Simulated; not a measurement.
An input:

Input:
```yaml
crystal:
  lattice:
    - [5.5663012062, 0.0, 0.0]
    - [-2.7831506031, 4.8205582497, 0.0]
    - [0.0, 0.0, 5.0392097642]
  atoms:
    - { symbol: Hf, position: [0.6609379161, 0.0, 0.0] }
    - { symbol: Hf, position: [0.3390620839, 0.3390620839, 0.0] }
    - { symbol: Hf, position: [0.0, 0.6609379161, 0.0] }
    - { symbol: Hf, position: [0.3333333333, 0.6666666667, 0.5] }
    - { symbol: Hf, position: [0.6666666667, 0.3333333333, 0.5] }
    - { symbol: Sc, position: [0.0, 0.0, 0.5] }
kpoints:
  mp_grid: { grid: [9, 9, 8] }
hamiltonian:
  xc: r2scan
  pseudopotentials: { kind: paw }
scf:
  occupations: { method: gaussian, width: 0.1 }
relax:
  f_tol: 0.01
  max_steps: 60
  cell: { stress_tol: 0.008 }
output: { eigenvalues: true }
```

**Question.** How many symmetry operations and irreducible k-points will the run report?

**Answer.** 12 operations, 60 of 648 k-points.

**Question.** With a cutoff of 500 eV, how many plane waves at Γ?

**Answer.** 3445.

It took very roughly 7 core-minutes on shared server cores.

Space group P-62m. The first step of the workflow began from a Materials Project structure, measured or hypothetical; the Crystallography Open Database copy checked does not list it. With Hf and Sc taken as one species the cell has the higher symmetry P6_3/mmc, so it may be an ordered model of a mixed-site phase. Whether it is the stable phase at ambient conditions was not checked. The cell was relaxed with r²SCAN under the symmetry of its start; whether a distortion lowers the energy is not shown. The run is not spin-polarised. Scalar-relativistic: spin–orbit coupling is off unless named, which matters more the heavier the elements.

Potentials: the later of the program's two PAW sets.

The program is a plane-wave DFT code.
